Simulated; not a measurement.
SnGe$_{4}$Te$_{4}$Se:
```cif
data_Ge12Se3Sn3Te12
_chemical_formula_sum 'Sn3 Ge12 Te12 Se3'
_space_group_name_H-M_alt 'R3m :H'
_space_group_IT_number 160
_space_group_name_Hall 'R 3 -2"'
_cell_length_a 4.18292
_cell_length_b 4.18292
_cell_length_c 55.74755
_cell_angle_alpha 90.000
_cell_angle_beta 90.000
_cell_angle_gamma 120.000
loop_
_atom_site_label
_atom_site_type_symbol
_atom_site_symmetry_multiplicity
_atom_site_Wyckoff_symbol
_atom_site_fract_x
_atom_site_fract_y
_atom_site_fract_z
_atom_site_occupancy
Sn1 Sn 3 a 0.00000 0.00000 0.40755 1
Ge1 Ge 3 a 0.00000 0.00000 0.80390 1
Ge2 Ge 3 a 0.00000 0.00000 0.20353 1
Ge3 Ge 3 a 0.00000 0.00000 0.60307 1
Ge4 Ge 3 a 0.00000 0.00000 0.00258 1
Te1 Te 3 a 0.00000 0.00000 0.49639 1
Te2 Te 3 a 0.00000 0.00000 0.89604 1
Te3 Te 3 a 0.00000 0.00000 0.29557 1
Te4 Te 3 a 0.00000 0.00000 0.69503 1
Se1 Se 3 a 0.00000 0.00000 0.09984 1
```
(The calculation used a cell of 10 atoms; values per cell refer to that cell.)

Relaxed at zero pressure with the unnamed program at the r²SCAN+D4 level (PAW).

Question: The volume is raised by 6 % and shape and atoms relax at that volume. What pressure results, and how do the axes share the change?

Answer: -1.8 GPa; a 0.6 %, b 0.6 %, c 4.7 %; the energy rises by 12 meV/atom.

Question: The gap sampled on the k-mesh is 0.59 eV before. And after?

Answer: 0.60 eV.

Question: Give the new structure.

Answer: 
Space group R3m, hexagonal axes (No. 160); a = b = 4.209 Å, c = 58.359 Å, α = β = 90.00°, γ = 120.00°

```json
[
 {"atom": "Sn", "site": "3a", "symmetry": "3m", "x": "0.0000", "y": "0.0000", "z": "0.4071"},
 {"atom": "Ge", "site": "3a", "symmetry": "3m", "x": "0.0000", "y": "0.0000", "z": "0.8053"},
 {"atom": "Ge", "site": "3a", "symmetry": "3m", "x": "0.0000", "y": "0.0000", "z": "0.2048"},
 {"atom": "Ge", "site": "3a", "symmetry": "3m", "x": "0.0000", "y": "0.0000", "z": "0.6038"},
 {"atom": "Ge", "site": "3a", "symmetry": "3m", "x": "0.0000", "y": "0.0000", "z": "0.0027"},
 {"atom": "Te", "site": "3a", "symmetry": "3m", "x": "0.0000", "y": "0.0000", "z": "0.4968"},
 {"atom": "Te", "site": "3a", "symmetry": "3m", "x": "0.0000", "y": "0.0000", "z": "0.8960"},
 {"atom": "Te", "site": "3a", "symmetry": "3m", "x": "0.0000", "y": "0.0000", "z": "0.2950"},
 {"atom": "Te", "site": "3a", "symmetry": "3m", "x": "0.0000", "y": "0.0000", "z": "0.6939"},
 {"atom": "Se", "site": "3a", "symmetry": "3m", "x": "0.0000", "y": "0.0000", "z": "0.0980"}
]
```

The phase is kept; no other phase was compared at this pressure.

The workflow started from a Materials Project entry (that database holds measured and hypothetical structures alike); the Crystallography Open Database copy checked does not list it. Whether it is the stable phase at ambient conditions was not checked. The cell was relaxed with r²SCAN+D4 under the symmetry of its start; whether a distortion lowers the energy is not shown. Scalar-relativistic: spin–orbit coupling is off unless named, which matters more the heavier the elements.

Potentials: the later of the program's two PAW sets.
